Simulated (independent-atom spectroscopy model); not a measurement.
# LiMn₄O₈: microprobe k-ratios

Material: LiMn₄O₈, density 4.045 g/cm³ (from a DFT-relaxed cell). Simulated microprobe data: single-scattering Monte Carlo (8000 tracks, Dirac elastic cross sections, Joy-Luo stopping), k-ratios against notional pure-element standards, absorption on the way out, no fluorescence or Coster-Kronig feeding. H to Be give no line. Absorption of lines under 1 keV comes from tables that are poor there, so their k-ratios are uncertain by tens of per cent; lines near an edge of the matrix are ill-defined too.

Input settings:

```yaml
task: "epma"
elements: ["Li", "Mn", "O"]
counts: [1, 4, 8]
density: 4.045   # g/cm^3
beam_energy: 10.0   # keV
take_off_angle: 52.5   # deg
```

Beam 10 keV at normal incidence, take-off angle 52.5°.

| line | mass share (%) | k-ratio | k / mass fraction | escaping fraction | mean depth (nm) |
| --- | --- | --- | --- | --- | --- |
| Mn Kα | 62.0 | 0.544 | 0.88 | 1.00 | 120 |
| O Kα | 36.1 | 0.366 | 1.01 | 0.75 | 240 |

Run: 0.28 s of CPU time on 1 thread of Intel(R) Xeon(R) Processor @ 2.60GHz (shared host), peak memory 0.87 GiB. The time includes the standards where they had not yet been cached.
